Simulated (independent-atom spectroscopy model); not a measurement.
Calculated for a thin film: kinematic factor at the mean atomic weight, Rutherford cross section in the laboratory frame with L'Ecuyer screening, area = atoms × cross section. Energy loss, isotope splitting and nuclear resonances are left out, resolution is ideal, and atoms about as light as the ion give no peak. Conditions: 1 MeV ⁴He ions, scattering angle 160°.

Question: Every element of the compound shows at least one peak. Which elements are present, and in what ratio?

```csv
energy (keV),relative intensity
573,6.8
846,100.0
```

In this model the signal per atom, relative to the largest, is 0.114 for the peak at 573, 1.00 for the peak at 846.

Answer: Nb₅Si₃. Assignments: 573 Si, 846 Nb. Intensity over signal per atom gives Si 6.8/0.114 ≈ 60, Nb 100.0/1.00 ≈ 100, in the ratio 3 : 5.
